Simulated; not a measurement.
An input:

Input:
```yaml
crystal:
  lattice:
    - [0.0, 2.0238642671, 2.0238642671]
    - [2.0238642671, 0.0, 2.0238642671]
    - [2.0238642671, 2.0238642671, 0.0]
  atoms:
    - { symbol: Au, position: [0.0, 0.0, 0.0] }
kpoints:
  mp_grid: { grid: [17, 17, 17] }
basis: { xc_grid: 2 }
hamiltonian:
  xc: lda
  pseudopotentials: { kind: paw }
scf:
  occupations: { method: gaussian, width: 0.1 }
relax:
  f_tol: 0.01
  max_steps: 60
  cell: { stress_tol: 0.015 }
output: { eigenvalues: true }
```

Task: How many symmetry operations and irreducible k-points will the run report?

Result: 48 operations, 165 of 4913 k-points.

Task: With a cutoff of 420 eV, how many plane waves at Γ?

Result: 331.

It took around 8 core-seconds (rough) on shared server cores.

Space group Fm-3m (fcc (Cu type)). The LDA relaxation kept the symmetry of its start. Scalar-relativistic: spin–orbit coupling is off unless named, which matters more the heavier the elements.

Potentials: the later of the program's two PAW sets.

The program is a plane-wave DFT code.
